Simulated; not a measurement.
## LiAu₄Se₄Cl₄O₁₂: a run for the field gradients

```yaml
crystal:
  lattice:
    - [4.7608418539, 0.0, 0.0]
    - [0.3164114357, 10.0745600512, 0.0]
    - [1.1773852163, 1.7932668322, 10.8592855653]
  atoms:
    - { symbol: Li, position: [0.536208, 0.237382, 0.870891] }
    - { symbol: Se, position: [0.728581, 0.860953, 0.271675] }
    - { symbol: Se, position: [0.225573, 0.724872, 0.899148] }
    - { symbol: Se, position: [0.836546, 0.290499, 0.107978] }
    - { symbol: Se, position: [0.191516, 0.141875, 0.704121] }
    - { symbol: Au, position: [0.014956, 0.585534, 0.178512] }
    - { symbol: Au, position: [0.016561, 0.008422, 0.995864] }
    - { symbol: Au, position: [0.014671, 0.424227, 0.819218] }
    - { symbol: Au, position: [0.961961, 0.993411, 0.496753] }
    - { symbol: Cl, position: [0.421427, 0.461507, 0.680265] }
    - { symbol: Cl, position: [0.658148, 0.501769, 0.324932] }
    - { symbol: Cl, position: [0.212906, 0.190182, 0.430044] }
    - { symbol: Cl, position: [0.70617, 0.799059, 0.558348] }
    - { symbol: O, position: [0.684012, 0.953325, 0.127374] }
    - { symbol: O, position: [0.696672, 0.352039, 0.969896] }
    - { symbol: O, position: [0.029733, 0.762408, 0.243216] }
    - { symbol: O, position: [0.106594, 0.182466, 0.05858] }
    - { symbol: O, position: [0.090034, 0.409526, 0.114151] }
    - { symbol: O, position: [0.944801, 0.836111, 0.933029] }
    - { symbol: O, position: [0.328893, 0.659772, 0.04378] }
    - { symbol: O, position: [0.906927, 0.236264, 0.755789] }
    - { symbol: O, position: [0.915188, 0.988829, 0.318499] }
    - { symbol: O, position: [0.976004, 0.616795, 0.870268] }
    - { symbol: O, position: [0.316054, 0.07291, 0.848373] }
    - { symbol: O, position: [0.007644, 0.003611, 0.676917] }
kpoints:
  mp_grid: { grid: [7, 4, 3] }
scf:
  occupations: { method: fermi_dirac, width: 0.05 }
  convergence: { dr2_threshold: -1.0e-06 }
  max_iter: 75
hamiltonian:
  xc: pbe
  pseudopotentials: { kind: paw }
output:
  forces: true
  stress: true
  populations: true
  efg:
    quadrupole_moments_barn: { Li: -0.0401, Au: 0.547, Cl: -0.08112, O: -0.02558 }
    contact_densities: true
```

```sh
dft run input.yaml --threads 2 --pin off --max-ram 5120MiB --backend cpu --events-out ev --progress --plain --runs-dir out
```

(1) What happens when this input is run?

Answers

(1) The input was rejected before any iteration. The input holds an SCF threshold far outside the usual range. The program says:

```
Error: invalid value for `scf.convergence.dr2_threshold`: must be finite and > 0; got -0.000001 eV
```

Against a sound input the change was `scf.convergence.dr2_threshold`: not typed → -1e-06; `scf.max_iter`: not typed → 75.

With the sound settings the run converges and gives V_zz (10²¹ V/m²) Li 0.21 (η 0.99), Se2 -29.7 (η 0.11), Se3 -30.6 (η 0.13), Se4 -29.9 (η 0.14), Se5 -30.4 (η 0.20), Au6 9.03 (η 0.93), among others; a site carries the number of its first atom in the input. The largest force is 0.3 eV/Å, so the atoms aren't at the calculated equilibrium and relaxing them would move these values. With no gap above 0.1 eV, as in a metal, the gradients can converge slowly in k. Spin–orbit coupling is left out, which by the program's warning shifts gradients at and beside heavy atoms such as Au by some per cent, and by up to a factor of two. With these PAW files V_zz is typically within 2 to 3 % of all-electron values, but misses above 10 % occur on Li.
